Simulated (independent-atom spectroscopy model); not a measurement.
**Ion backscattering of Ti₂Mn₃Co₃O₁₆**

Material: Ti₂Mn₃Co₃O₁₆, density 4.56 g/cm³ (from a DFT-relaxed cell). Simulated ion backscattering from a thin film (Rutherford cross sections with L'Ecuyer screening, mean atomic weights, no energy loss or resonances); ideal resolution, and atoms about as light as the ion give no peak.

Input settings:

```yaml
task: "rbs"
elements: ["Ti", "Mn", "Co", "O"]
counts: [2, 3, 3, 16]
density: 4.56   # g/cm^3
ion: "He"
ion_energy: 2.0   # MeV
scattering_angle: 160   # deg
```

Conditions: 2 MeV ⁴He ions, scattering angle 160°.

| energy (keV) | assignment | relative intensity | kinematic factor | cross section (b/sr) |
| --- | --- | --- | --- | --- |
| 742 | O | 42.0 | 0.3708 | 0.0780 |
| 1445 | Ti | 44.1 | 0.7224 | 0.656 |
| 1507 | Mn | 85.7 | 0.7534 | 0.849 |
| 1536 | Co | 100.0 | 0.7681 | 0.991 |

Question: How do the shares of the listed intensity compare with the atomic fractions?

Answer: Co: 36.8 % of the intensity, 12.5 % of the atoms; Mn: 31.5 % of the intensity, 12.5 % of the atoms; Ti: 16.2 % of the intensity, 8.3 % of the atoms; O: 15.4 % of the intensity, 66.7 % of the atoms. The Rutherford cross section grows roughly as Z².
